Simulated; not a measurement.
Re$_{2}$C (P-3m1), relaxed with PBE (plane waves, PAW): a = 2.8493 Å, b = 2.8493 Å, c = 5.0409 Å, α = 90.00°, β = 90.00°, γ = 120.00°.

```
Quantity              Value
--------------------  -----
ΔH_f (eV/atom)         0.44
B₀ by P(V) fit (GPa)    361
```

### Question
The same phase is relaxed and computed with r²SCAN in the same code. What are the cell and these values now?

### Answer
a = b = 2.8322 Å, c = 5.0277 Å, α = β = 90.00°, γ = 120.00°.

- ΔH_f (eV/atom): 0.45
- B₀ by P(V) fit (GPa): 382

Constructed cells (a structure type filled with these elements, in neither database checked): Re2C, P-3m1 (C on 1a, Re on 2d). All cells were relaxed under the symmetry of their starts (and spin orders); stability against distortions was not tested throughout. Named crystals with no word on spin ran without spin polarisation. Spin–orbit coupling is left out wherever it is not named.

Potentials: the earlier of the program's two PAW sets. The files were generated under PBE; for other functionals the program regenerates the frozen cores, and for LDA and PBEsol the local potential too.

The program is a plane-wave DFT code.

Formation energies count from the lowest solids of the elements computed at the same level, not from gases.
